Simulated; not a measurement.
Cd3AsI3:
Space group Pm (No. 6); a = 7.4599 Å, b = 4.5618 Å, c = 7.8377 Å, α = γ = 90.00°, β = 90.13°

| atom | site | symmetry | x | y | z |
|---|---|---|---|---|---|
| Cd | 1b | m | 0.6029 | 0.5000 | 0.8601 |
| Cd | 1a | m | 0.0373 | 0.0000 | 0.6930 |
| Cd | 1b | m | 0.0763 | 0.5000 | 0.1160 |
| As | 1b | m | 0.9435 | 0.5000 | 0.8148 |
| I | 1a | m | 0.9440 | 0.0000 | 0.3208 |
| I | 1a | m | 0.4405 | 0.0000 | 0.6741 |
| I | 1b | m | 0.4474 | 0.5000 | 0.1879 |

Relaxed at zero pressure with the unnamed program at the r²SCAN level (PAW).

**Question.** The volume is raised by 9 % and shape and atoms relax at that volume. What pressure results, and how do the axes share the change?

**Answer.** -1.2 GPa; a 3.3 %, b 1.4 %, c 4.0 %; the energy rises by 14 meV/atom.

**Question.** The gap sampled on the k-mesh is 1.40 eV before. And after?

**Answer.** 1.25 eV.

**Question.** Give the new structure.

**Answer.** 
Space group Pm (No. 6); a = 7.7092 Å, b = 4.6271 Å, c = 8.1503 Å, α = γ = 90.00°, β = 90.41°

```tsv
atom	site	symmetry	x	y	z
Cd	1b	m	0.6036	0.5000	0.8574
Cd	1a	m	0.0315	0.0000	0.7008
Cd	1b	m	0.0747	0.5000	0.1100
As	1b	m	0.9377	0.5000	0.8186
I	1a	m	0.9716	0.0000	0.3233
I	1a	m	0.4325	0.0000	0.6886
I	1b	m	0.4403	0.5000	0.1679
```

The phase is kept; no other phase was compared at this pressure.

The first step of the workflow began from a Materials Project structure, measured or hypothetical; the Crystallography Open Database copy checked does not list it. Whether it is the stable phase at ambient conditions was not checked. The r²SCAN relaxation kept the symmetry of its start; its stability against distortions is not shown here. Spin–orbit coupling is left out wherever it is not named.

Potentials: the later of the program's two PAW sets.
